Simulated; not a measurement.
Ga4O and its competing phases

Method: DFT PBE, scalar-relativistic, plane waves, PAW. Settings: cutoff 420 eV, Γ-centred meshes spaced at most about 0.3 Å⁻¹, and about 0.25 Å⁻¹ or finer for metals (2π included), Gaussian smearing. No spin polarisation.

Formation energies are uncorrected and refer to the elements' standard structures at the same level (O₂ as a molecule).

All energies are static (0 K, no zero-point motion).

The competitors are the elements and 3 reference phases of this chemical system (from databases or known types: Ga2O, Ga2O3, GaO), relaxed at the same level; other known phases may be missing.

The candidate was reached from: random cell.

```
Ga O
1.0
    -2.82229    2.82229    2.82229
     2.82229   -2.82229    2.82229
     2.82229    2.82229   -2.82229
Ga O
4 1
Direct
  0.50000 0.50000 0.50000
  0.00000 0.00000 0.50000
  0.00000 0.50000 0.00000
  0.50000 0.00000 0.00000
  0.00000 0.00000 0.00000
```

Q: Where does it stand against these competitors?

A: Not stable. Its formation energy is -0.121 eV/atom. The lowest competing mixture at this composition is this:

```
phase    space group             source  share of atoms  ΔE_f (eV/atom)
   Ga              -            element          0.6667         -0.0013
Ga2O3  C2/m (No. 12)  Materials Project          0.3333          -1.823
```

The lowest database cell of Ga (-0.0013) lies slightly below the reference, hence the non-zero entry.

The mixture lies at -0.608 eV/atom, and the candidate lies 0.49 eV/atom above it. The candidate matches no cell in the subsets of the Crystallography Open Database and the Materials Project at hand. The margin is far too high for a likely synthesis.
